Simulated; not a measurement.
NbIr:
Space group P4/mmm (No. 123); a = 2.840 Å, b = 2.840 Å, c = 3.857 Å, α = 90.00°, β = 90.00°, γ = 90.00°

```
atom  site  symmetry       x       y       z
----  ----  --------  ------  ------  ------
Ir      1a     4/mmm  0.0000  0.0000  0.0000
Nb      1d     4/mmm  0.5000  0.5000  0.5000
```

Relaxed at zero pressure with plane-wave PAW PBEsol.

Task: The volume is lowered by 3 % and shape and atoms relax at that volume. What pressure results, and how do the axes share the change?

Result: 9.2 GPa; a -1.1 %, b -1.1 %, c -0.9 %; the energy rises by 13 meV/atom.

Task: Give the new structure.

Result: 
Space group P4/mmm (No. 123); a = 2.809 Å, b = 2.809 Å, c = 3.824 Å, α = 90.00°, β = 90.00°, γ = 90.00°

| atom | site | symmetry | x | y | z |
|---|---|---|---|---|---|
| Ir | 1a | 4/mmm | 0.0000 | 0.0000 | 0.0000 |
| Nb | 1d | 4/mmm | 0.5000 | 0.5000 | 0.5000 |

The phase is kept; no other phase was compared at this pressure.

The workflow started from an entry of the Crystallography Open Database (COD). Whether it is the stable phase at ambient conditions was not checked. The PBEsol relaxation kept the symmetry of its start; of distortions, only those at the zone centre were tested. No spin polarisation was allowed. Axis ratios of metals converge slowly with the k-mesh, so a and c are less sure than the volume. Spin–orbit coupling is left out wherever it is not named.

Potentials: the later of the program's two PAW sets.
